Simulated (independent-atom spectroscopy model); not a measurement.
Simulated for a thin foil from relativistic binary-encounter-Bethe cross sections with tabulated yields, Coster-Kronig feeding and branching; no absorption or detector response. Only a fixed set of main lines is modelled (Kα, Kβ; from Sc Lℓ, Lη, Lα, Lβ1-4,6,15, Lγ1-3; from Gd Mα and Mβ, which are rough), and Siegbahn partners within 80 eV are merged at their weighted mean. Lines under 0.5 % are left out. Conditions: 200 keV beam, spectrum up to 20 keV.

Q: Which composition gives this spectrum?

```csv
energy (keV),relative intensity
0.525,84.1
2.996,100.0
3.147,58.5
4.993,1.4
5.633,34.7
6.196,2.3
6.206,15.4
6.317,3.4
6.587,5.8
7.183,2.6
7.482,1.4
11.118,2.9
12.809,4.9
12.968,43.3
14.970,0.73
15.619,9.9
15.641,2.1
16.202,15.4
16.426,1.9
18.980,3.4
19.304,0.56
19.505,0.58
```

In this model the signal per atom, relative to the largest, is 0.280 for the peak at 0.525, 1.00 for the peak at 2.996, 0.521 for the peak at 5.633.

A. Sm₂Th₃O₉
B. Sm₄Th₃O₁₂
C. Sm₂Th₈O₁₉
D. SmTh₄O₁₀

A: A. Assignments: 0.525 O Kα1,2, 2.996 Th Mα1,2, 3.147 Th Mβ, 4.993 Sm Lℓ, 5.633 Sm Lα1,2, 6.196 Sm Lβ4, 6.206 Sm Lβ1, 6.317 Sm Lβ3, 6.587 Sm Lβ2,15, 7.183 Sm Lγ1, 7.482 Sm Lγ2,3, 11.118 Th Lℓ, 12.809 Th Lα2, 12.968 Th Lα1, 14.970 Th Lβ6, 15.619 Th Lβ2,15, 15.641 Th Lβ4, 16.202 Th Lβ1, 16.426 Th Lβ3, 18.980 Th Lγ1, 19.304 Th Lγ2, 19.505 Th Lγ3. Intensity over signal per atom gives O 84.1/0.280 ≈ 300, Th 100.0/1.00 ≈ 100, Sm 34.7/0.521 ≈ 67, in the ratio 9 : 3 : 2.
